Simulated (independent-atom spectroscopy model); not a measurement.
**X-ray reflectivity of MoS₂ / CuO / Nb / HfN / GaN**

Model calculation of the specular X-ray reflectivity by Parratt recursion with Névot-Croce roughness and Henke factors; no beam divergence or background; θ is the grazing angle of incidence, not 2θ. Photon energy 6930.3 eV; layers from the top.

```tsv
layer	density (g/cm³)	thickness (nm)	roughness of its top (nm)
MoS₂	4.46	2.7	0.19
CuO	5.76	2.76	0.11
Nb	7.36	1.78	0.43
HfN	13.22	13.7	0.55
GaN	6.15	substrate	0.89
```

```tsv
θ (°)	log₁₀ R
0.1	-0.01
0.15	-0.02
0.2	-0.03
0.25	-0.04
0.3	-0.05
0.35	-0.07
0.4	-0.10
0.45	-0.16
0.5	-0.32
0.55	-0.75
0.6	-1.49
0.65	-2.57
0.7	-2.09
0.75	-1.68
0.8	-1.77
0.85	-2.25
0.9	-2.91
0.95	-2.61
1	-2.56
1.05	-2.93
1.1	-3.98
1.15	-3.69
1.2	-3.40
1.25	-3.68
1.3	-3.94
1.35	-3.41
1.4	-3.18
1.45	-3.23
1.5	-3.50
1.55	-3.81
1.6	-3.80
1.65	-3.76
1.7	-3.93
1.75	-4.32
1.8	-4.38
1.85	-4.09
1.9	-3.98
1.95	-4.01
2	-4.05
2.05	-4.03
2.1	-3.99
2.15	-4.02
2.2	-4.14
2.25	-4.31
2.3	-4.48
2.35	-4.64
2.4	-4.84
2.45	-5.16
2.5	-5.49
2.55	-5.48
2.6	-5.29
2.65	-5.17
2.7	-5.09
2.75	-5.03
2.8	-5.00
2.85	-5.01
2.9	-5.07
2.95	-5.16
3	-5.26
3.05	-5.36
```

The reflectivity stays below one half from 0.5° on. Away from its ends the grid shows 8 minima deeper than 0.02 in log₁₀ R, and log₁₀ R is -5.4 at 3.05°.
